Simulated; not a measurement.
Relaxed BaGaSnH (space group P3m1):

```
CELL_PARAMETERS angstrom
      4.54414     0.00000     0.00000
     -2.27207     3.93534     0.00000
      0.00000     0.00000     5.32118
ATOMIC_POSITIONS crystal
  Ba 0.33333 0.66667 0.99641
  Ga 0.00000 0.00000 0.41499
  Sn 0.66667 0.33333 0.53942
  H  0.00000 0.00000 0.09288
```

In this cell atom 1 (Ba, nearest neighbour H at 2.673 Å; its periodic images, 4.5 Å or more away, move with it) is moved by s towards the nearest neighbour, unit vector (-0.850, 0.491, 0.192); all other atoms and the cell stay fixed.

The numbers are results of r2SCAN+rVV10 (plane waves to 500 eV, PAW, scalar-relativistic), not measurements. k mesh 7×7×5 (Γ-centred), Fermi-Dirac smearing 0.05 eV. The energy includes the smearing's −TS. BaGaSnH was relaxed with its symmetry unable to fall. The zero of ΔE is the undisplaced structure.

| s (Å) | ΔE (meV/cell) |
|---|---|
| -0.800 | 1003 |
| -0.640 | 624 |
| -0.480 | 347 |
| -0.320 | 155 |
| -0.160 | 40 |
| 0.000 | 0 |
| 0.160 | 45 |
| 0.320 | 200 |
| 0.480 | 507 |
| 0.640 | 1033 |
| 0.800 | 1879 |

**Question.** What force constant k = d²E/ds² at s = 0 does the table give?

**Answer.** 3.3 eV/Å². It is the second difference of the nearest points, corrected with the next pair.

**Question.** With k = 3.28 eV/Å² from the forces, is the well harmonic out to s = 0.800 Å?

**Answer.** ½ks² = 1051 meV/cell against the computed 1879 meV/cell, so the well is stiffer than harmonic there.

(For displaced atoms, the force is minus the slope of the energy, and its curvature is a force constant, which sets phonon frequencies.)
